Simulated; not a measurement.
VS₂:
```cif
data_S4V2
_chemical_formula_sum 'V2 S4'
_space_group_name_H-M_alt 'P63/mmc'
_space_group_IT_number 194
_space_group_name_Hall '-P 6c 2c'
_cell_length_a 3.12243
_cell_length_b 3.12243
_cell_length_c 11.85655
_cell_angle_alpha 90.000
_cell_angle_beta 90.000
_cell_angle_gamma 120.000
loop_
_atom_site_label
_atom_site_type_symbol
_atom_site_symmetry_multiplicity
_atom_site_Wyckoff_symbol
_atom_site_fract_x
_atom_site_fract_y
_atom_site_fract_z
_atom_site_occupancy
V1 V 2 c 0.33333 0.66667 0.25000 1
S1 S 4 f 0.66667 0.33333 0.12552 1
```
The run is spin-polarised.

Relaxed at zero pressure with plane-wave PAW PBEsol.

Question: The volume is lowered by 9 % and shape and atoms relax at that volume. What pressure results, and how do the axes share the change?

Answer: 5.3 GPa; a -1.7 %, b -1.7 %, c -5.9 %; the energy rises by 20 meV/atom.

Question: Give the new structure.

Answer: 
Space group P6₃/mmc (No. 194); a = b = 3.0708 Å, c = 11.1550 Å, α = β = 90.00°, γ = 120.00°

```csv
atom,site,symmetry,x,y,z
V,2c,-6m2,0.3333,0.6667,0.2500
S,4f,3m.,0.6667,0.3333,0.1178
```

The phase is kept; no other phase was compared at this pressure.

Space group P6_3/mmc. The workflow started from a Materials Project entry (that database holds measured and hypothetical structures alike); the Crystallography Open Database copy checked does not list it. Its standing as an ambient phase is unchecked. The cell was relaxed with PBEsol under the symmetry of its start; whether a distortion lowers the energy is not shown. The final state is ferromagnetic, chosen from 5 collinear starts compared on coarse meshes (ties went to the first, and starts can fall back to one state), not a proven ground state. No Hubbard U is applied. A crystal of weakly bound layers computed without a dispersion correction: the cell and the soft elastic constants depend strongly on that.

Potentials: the later of the program's two PAW sets.
